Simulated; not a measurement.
## Levels of theory on RaSe (CsCl-type start)

The compound was started in one structure type and brought to zero pressure at each level (plane-wave PAW code unnamed, Gaussian smearing of 0.05 eV, scalar-relativistic unless SOC, spin–orbit coupling, is named; HSE06 only scales a shape relaxed with PBE on its coarser mesh).

The start came from a table of structure types; no claim is made that the compound takes it.

The cell at PBEsol (neighbours within 15 % of each site's shortest distance, so a longer bond may be listed from one end only): The structure is cubic, space group Pm-3m (No. 221). Conventional cell: a = 4.012 Å, b = 4.012 Å, c = 4.012 Å, α = 90.00°, β = 90.00°, γ = 90.00°. Ra (site symmetry m-3m) is surrounded by 8 Se at 3.47 Å. Around Se (site symmetry m-3m) lie 8 Ra at 3.47 Å.

| level | cutoff (eV) | k-mesh | final group | a (Å) | V (Å³/atom) | gap (eV) | B0 (GPa) | E_f (eV/atom) |
| --- | --- | --- | --- | --- | --- | --- | --- | --- |
| PBEsol | 600 | 8×8×8 | Pm-3m | 4.012 | 32.30 | 1.52 | 42 | -1.80 |
| PBE | 600 | 8×8×8 | Pm-3m | 4.094 | 34.30 | 1.71 | 36 | -1.76 |
| HSE06 | 600 | 4×4×4 | Pm-3m | 4.070 | 33.72 | 2.49 | 39 | – |

Question: What does r²SCAN (600 eV, 6×6×6 mesh) give?

Answer: final group Pm-3m, a (Å) 4.084, V (Å³/atom) 34.05, gap (eV) 2.12, B0 (GPa) 40, E_f (eV/atom) -2.09.

Volumes against PBE: PBEsol −5.8 %, r²SCAN −0.7 %, HSE06 −1.7 %. PBEsol < PBE is the usual order of volumes: a stronger gradient correction lowers the energy of inhomogeneous, expanded densities and so lengthens the bonds (here 2.0 % in length from PBEsol to PBE, a third of the change in volume). Of these two, the larger cell is the softer: stretching the PBEsol crystal to the PBE volume along its own (Murnaghan) curve would take its modulus to B0 (V0/V)^B0′ = 42 × (32.30/34.30)^4.4 = 32 GPa, against 36 GPa found, so volume alone would soften it more than is found. HSE06 opens the gap from 1.71 eV to 2.49 eV: its share of exact exchange removes part of the self-interaction and lowers filled states against empty ones. r²SCAN widens the gap by 0.41 eV over PBE, as meta-GGAs in the generalised Kohn–Sham scheme often do. The formation energy spans 0.33 eV/atom over the functionals (r²SCAN lowest, PBE highest); the spread holds the functional's effect on the elements as well as on the compound.

The heavy elements are treated without spin–orbit coupling. All functionals run on datasets generated with PBE. The gaps are differences of one-electron levels. E_f is the formation energy from the elements run alike, at 0 K, without zero-point energy or dispersion between the molecules, chains or layers of the solid elements; it is good to about 0.01 eV/atom as a calculation.

All runs used the PAW datasets of the set soft_2.

Wall time of the runs with 2 atoms in the input, where recorded: PBEsol single point (5 runs), 1.1 to 4.4 s each on 4 threads; r2SCAN single point (6 runs), 3.5 to 14 s each on 2 threads; PBE single point (8 runs), 4.7 to 25 s each on 2 threads; HSE06 single point (5 runs), 49 s to 5.7 min each on 4 threads. They ran on various Arm Neoverse and Intel Xeon processors (where recorded). Launch command of the longest: `dft run input.yaml --threads 4 --pin off --max-ram 6144MiB --backend cpu --events-out ev --progress --plain --runs-dir out`. This isn't a like-for-like benchmark. Some hosts were shared, so the times are rough. The program was a development build.
